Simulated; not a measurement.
GaNi3:
```
CELL_PARAMETERS angstrom
      3.52920     0.00000     0.00000
      0.00000     3.52920     0.00000
      0.00000     0.00000     3.52920
ATOMIC_POSITIONS crystal
  Ga 0.00000 0.00000 0.00000
  Ni 0.50000 0.00000 0.50000
  Ni 0.00000 0.50000 0.50000
  Ni 0.50000 0.50000 0.00000
```
The run started spin-polarised and ended ferromagnetic.

Relaxed with PBEsol. Special points in fractions of this cell's reciprocal vectors: Γ (0.000, 0.000, 0.000); X (0.000, 0.500, 0.000); M (0.500, 0.500, 0.000); R (0.500, 0.500, 0.500).

Task: List the band energies nearest the Fermi level at these points for PBEsol (plane waves, PAW).

Result: In eV from the Fermi level; about four levels below and three above (degenerate sets whole), none deeper than 8.9 eV; … stands for higher levels left out; points with the same levels are listed once.

```json
[
 {"k": "Γ ↑", "below": "-0.25 -0.06 -0.06 -0.06", "above": "0.49 0.49 0.49"},
 {"k": "X ↑", "below": "-1.20 -1.08 -0.50 -0.06", "above": "5.24 5.24 6.38 6.38"},
 {"k": "M ↑", "below": "-1.01 -0.99 -0.87 -0.53", "above": "0.82 0.82 7.85"},
 {"k": "R ↑", "below": "-0.39 -0.24 -0.24 -0.24", "above": "2.24 …"},
 {"k": "Γ ↓", "below": "-1.07 -1.07 -1.07 -0.34 -0.34", "above": "0.05 0.37 0.37 0.37"},
 {"k": "X ↓", "below": "-0.96 -0.96 -0.82 -0.28", "above": "0.37 5.32 5.32"},
 {"k": "M ↓", "below": "-0.78 -0.74 -0.61 -0.35", "above": "1.13 1.13 7.90"},
 {"k": "R ↓", "below": "-1.04 -1.04 -1.04 -0.80 -0.80 -0.40", "above": "0.14 0.14 0.14"}
]
```

Space group Pm-3m (Cu3Au type). The first step of the workflow began from a Materials Project structure, measured or hypothetical; the Crystallography Open Database copy checked does not list it. With Ga and Ni taken as one species the cell has the higher symmetry Fm-3m, so it may be an ordered model of a mixed-site phase. Its standing as an ambient phase is unchecked. The PBEsol relaxation kept the symmetry of its start; its stability against distortions is not shown here. Spin order of the final state: ferromagnetic, the only order run, not a proven ground state. Scalar-relativistic: spin–orbit coupling is off unless named, which matters more the heavier the elements.

Potentials: the later of the program's two PAW sets.
